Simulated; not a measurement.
ZrTa (CsCl type, space group No. 221) at seven volumes, PBEsol (plane waves, PAW), scaled uniformly. One row is withheld.

| V (Å³/atom) | P (GPa) |
|---|---|
| 17.830 | 15.06 |
| 18.418 | 9.36 |
| 19.006 | 4.38 |
| 19.594 | 0.00 |
| 20.182 | ? |
| 20.769 | -7.35 |
| 21.357 | -10.40 |

### Question
Fit the shown pressures and predict the withheld one.

### Answer
P = (3/2)B₀(x^(7/2) − x^(5/2))[1 + (3/4)(B′ − 4)(x − 1)] with x = (V₀/V)^(2/3). Least squares on the six rows gives V₀ = 19.591 Å³/atom, B₀ = 138 GPa, B′ = 3.14. At V = 20.182, x = 0.9804 and P = -3.91 GPa. The run itself gave -3.89 GPa.

Space group Pm-3m (CsCl type). The start of the workflow was typed in or built on a structure type; neither database checked (COD, Materials Project) lists it. Whether it is the stable phase at ambient conditions was not checked. Symmetry was held in the PBEsol relaxation; of distortions, only those at the zone centre were tested. No spin polarisation was allowed. Its formation energy is positive at this level, so the cell may be metastable or incomplete. Scalar-relativistic: spin–orbit coupling is off unless named, which matters more the heavier the elements.

Potentials: the earlier of the program's two PAW sets. The files were generated under PBE; for other functionals the program regenerates the frozen cores, and for LDA and PBEsol the local potential too.
